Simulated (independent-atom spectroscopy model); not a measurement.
Simulated ion backscattering from a thin film (Rutherford cross sections with L'Ecuyer screening, mean atomic weights, no energy loss or resonances); ideal resolution, and atoms about as light as the ion give no peak. Conditions: 1.5 MeV ⁴He ions, scattering angle 170°.

Question: Every element of the compound shows at least one peak. Which elements are present, and in what ratio?

| energy (keV) | relative intensity |
| --- | --- |
| 110 | 0.31 |
| 544 | 1.5 |
| 642 | 21.1 |
| 1144 | 100.0 |

In this model the signal per atom, relative to the largest, is 0.00524 for the peak at 110, 0.0729 for the peak at 544, 0.0958 for the peak at 642, 1.00 for the peak at 1144.

Answer: Li₃Ni₅OF₁₁. Assignments: 110 Li, 544 O, 642 F, 1144 Ni. Intensity over signal per atom gives Li 0.31/0.00524 ≈ 60, O 1.5/0.0729 ≈ 20, F 21.1/0.0958 ≈ 220, Ni 100.0/1.00 ≈ 100, in the ratio 3 : 1 : 11 : 5.
